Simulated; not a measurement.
How far is this TaF3 from the hull?

Level of theory: DFT PBE, scalar-relativistic, plane waves, PAW. All cells share a 420 eV cutoff and Γ-centred k meshes spaced at most about 0.3 Å⁻¹ (about 0.25 or finer for metals, 2π included). No spin polarisation.

The zero of energy is the elements' standard structures at the same level (F₂ as a molecule); no fitted shifts are applied.

Temperature and zero-point effects are left out. No dispersion correction is applied, so the spacing and binding between layers, chains or molecules are poorly described (TaF5 C2/m). These runs have no spin–orbit coupling, which can matter for Ta.

The competitors are the elements and 2 reference phases of this chemical system (from databases or known types: TaF3, TaF5), relaxed at the same level; other known phases may be missing.

The candidate was reached from: random cell.

```cif
data_structure
_symmetry_space_group_name_H-M 'P 1'
_symmetry_Int_Tables_number 1
_cell_length_a 4.3320
_cell_length_b 4.3320
_cell_length_c 2.9110
_cell_angle_alpha 90.000
_cell_angle_beta 90.000
_cell_angle_gamma 120.000
_cell_volume 47.31
loop_
_atom_site_label
_atom_site_type_symbol
_atom_site_fract_x
_atom_site_fract_y
_atom_site_fract_z
_atom_site_occupancy
Ta1 Ta 0.00000 0.00000 0.00000 1
F1 F 0.50000 0.00000 0.00000 1
F2 F 0.00000 0.50000 0.00000 1
F3 F 0.50000 0.50000 0.00000 1
```

**Question.** Where does it stand against these competitors?

**Answer.** Not stable. Its formation energy is -1.946 eV/atom. The lowest competing mixture at this composition is this:

```csv
phase,space group,source,share of atoms,ΔE_f (eV/atom)
Ta,-,element,0.1000,-0.0011
TaF5,C2/m (No. 12),Materials Project,0.9000,-3.235
```

The lowest database cell of Ta (-0.0011) lies slightly below the reference, hence the non-zero entry.

The mixture lies at -2.912 eV/atom, and the candidate lies 0.97 eV/atom above it. The candidate matches no cell in the subsets of the Crystallography Open Database and the Materials Project at hand. A phase this far over the hull is unlikely to be made. The Crystallography Open Database lists this formula in another space group (No. 221).
